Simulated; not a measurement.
A starting guess for ZrTa:

```yaml
crystal:
  lattice:
    - [4.96307, 0.00000, 0.00000]
    - [0.00000, 3.28510, 0.00000]
    - [0.00000, 0.00000, 5.06618]
  atoms:
    - { symbol: Ta, position: [0.25000, 0.00000, 0.81200] }
    - { symbol: Ta, position: [0.75000, 0.00000, 0.18800] }
    - { symbol: Zr, position: [0.25000, 0.50000, 0.31300] }
    - { symbol: Zr, position: [0.75000, 0.50000, 0.68700] }
```

Question: What pressure and largest force component does plane-wave PAW PBE find here?

Answer: 0.0 GPa and 1.17 eV/Å.

Question: Cell and atoms are relaxed under the start's symmetry. What changes?

Answer: The volume grows by 0.3 % and the energy changes by -78 meV/atom; space group Pmma. Structure at the end of this first relaxation, on a coarse k-mesh:
```yaml
crystal:
  lattice:
    - [4.69728, 0.00000, 0.00000]
    - [0.00000, 3.55561, 0.00000]
    - [0.00000, 0.00000, 4.96159]
  atoms:
    - { symbol: Ta, position: [0.25000, 0.00000, 0.80937] }
    - { symbol: Ta, position: [0.75000, 0.00000, 0.19063] }
    - { symbol: Zr, position: [0.25000, 0.50000, 0.27785] }
    - { symbol: Zr, position: [0.75000, 0.50000, 0.72215] }
```

The start of the workflow was typed in or built on a structure type; neither database checked (COD, Materials Project) lists it. Its standing as an ambient phase is unchecked. The PBE relaxation kept the symmetry of its start; its stability against distortions is not shown here. No spin polarisation was allowed. Spin–orbit coupling is left out wherever it is not named.

Potentials: the later of the program's two PAW sets.
